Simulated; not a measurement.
Input and command of a calculation (plane waves; scalar-relativistic PAW potentials unless the input names others):

```yaml
crystal:
  lattice:
    - [0.0, 3.2838819813, 3.2838819813]
    - [3.2838819813, 0.0, 3.2838819813]
    - [3.2838819813, 3.2838819813, 0.0]
  atoms:
    - { symbol: Tl, position: [0.0, 0.0, 0.0] }
    - { symbol: Br, position: [0.5, 0.5, 0.5] }
basis:
  ecutwfc: 420
  xc_grid: 2
kpoints:
  mp_grid: { grid: [8, 8, 8] }
hamiltonian:
  xc: pbe
  dispersion: d3bj
scf:
  occupations: { method: gaussian, width: 0.02 }
  mixing: { preconditioner: none }
  lower_state_search: light
output:
  forces: true
  eigenvalues: true
  stress: true
```

```bash
dft run input.yaml --threads 1 --pin off --max-ram 2560MiB --backend cpu --events-out ev --progress --plain --runs-dir out
```

Abridged log:
```
Basis set: ecut = 420 eV, 1411 PW (Γ), exchange–correlation on 64×64×64 points (8 copies of the dense FFT grid, shifted against one another)
Bands: 14, of which v1, the nominal top of the filled ones, is band 10 counted from 1 (9 counted from 0)
Symmetry: 48 space group operations
k-points: 29 of 512
SCF iter   1: F=—  HF=-14229.540732 eV  |F-HF|=—  |Δ(HF+E_count)|=         —  Δρ=7.09e-4  dr2=3.21e-4  ethr=1.77e-3  ⟨swp⟩=6.6  Hψ=2327  notcnv=0
SCF iter   2: F=—  HF=-14229.540003 eV  |F-HF|=—  |Δ(HF+E_count)|=   7.28e-4  Δρ=5.39e-4  dr2=4.45e-4  ethr=1.60e-6  ⟨swp⟩=3.0  Hψ=1254  notcnv=0
SCF iter   3: F=—  HF=-14229.539909 eV  |F-HF|=—  |Δ(HF+E_count)|=   9.43e-5  Δρ=2.27e-4  dr2=6.35e-5  ethr=1.60e-6  ⟨swp⟩=2.1  Hψ=516  notcnv=0
SCF iter   4: F=—  HF=-14229.539929 eV  |F-HF|=—  |Δ(HF+E_count)|=   2.02e-5  Δρ=9.01e-5  dr2=7.92e-6  ethr=3.17e-7  ⟨swp⟩=2.0  Hψ=803  notcnv=0
SCF iter   5: F=—  HF=-14229.539928 eV  |F-HF|=—  |Δ(HF+E_count)|=   1.22e-6  Δρ=4.29e-5  dr2=2.42e-6  ethr=3.96e-8  ⟨swp⟩=2.2  Hψ=612  notcnv=0
SCF iter   6: F=—  HF=-14229.539928 eV  |F-HF|=—  |Δ(HF+E_count)|=   3.82e-7  Δρ=1.08e-5  dr2=1.57e-7  ethr=1.21e-8  ⟨swp⟩=2.0  Hψ=510  notcnv=0
SCF iter   7: F=-14229.539928 eV  HF=-14229.539928 eV  |F-HF|=5.67e-9  |Δ(HF+E_count)|=   2.47e-8  Δρ=2.29e-6  dr2=7.55e-9  ethr=5.00e-10  ⟨swp⟩=5.8  Hψ=1748  notcnv=0
SCF 1 converged in 7 iterations: F = -14229.539928 eV  dr2 = 7.55e-9
SCF converged after 7 iterations
Free energy (F): -14229.539928 eV
Harris-Foulkes:  -14229.539928 eV  (|F-HF|=5.67e-9)
Internal energy: -14229.539928 eV  (E = F + TS)
E sigma→0 (E₀):  -14229.539928 eV
Fermi energy:    5.328927 eV
  E_disp       = -0.480187  (pairwise vdW)
--- Forces (eV/Å), atoms counted from 1 ---
  atom   1  Tl     0.00000000     0.00000000     0.00000000
  atom   2  Br     0.00000000     0.00000000     0.00000000
--- Stress (GPa, compression-positive) ---
        0.866478       0.000000       0.000000
        0.000000       0.866478       0.000000
        0.000000       0.000000       0.866478
  P = ⅓ Tr σ = 0.8665 GPa (8.665 kbar)
```

Apart from outputs and empty bands, the input differs from a reference run on usual settings in basis.xc_grid: not typed → 2; scf.mixing.preconditioner: not typed → "none"; scf.lower_state_search: not typed → "light". The reference, at the same geometry (not necessarily relaxed), gave pressure 0.87 GPa, largest force 0.000 eV/Å, gap on the mesh 1.98 eV. This run converged in 7 SCF iterations (reference: 7) with an energy at zero smearing within 0.01 meV/atom of the reference's, pressure 0.87 GPa, largest force 0.000 eV/Å, gap on the mesh 1.98 eV.

The run took 4.8 s on 1 thread of Intel(R) Xeon(R) Platinum 8488C (Sapphire Rapids) (shared host), peak memory 0.44 GiB.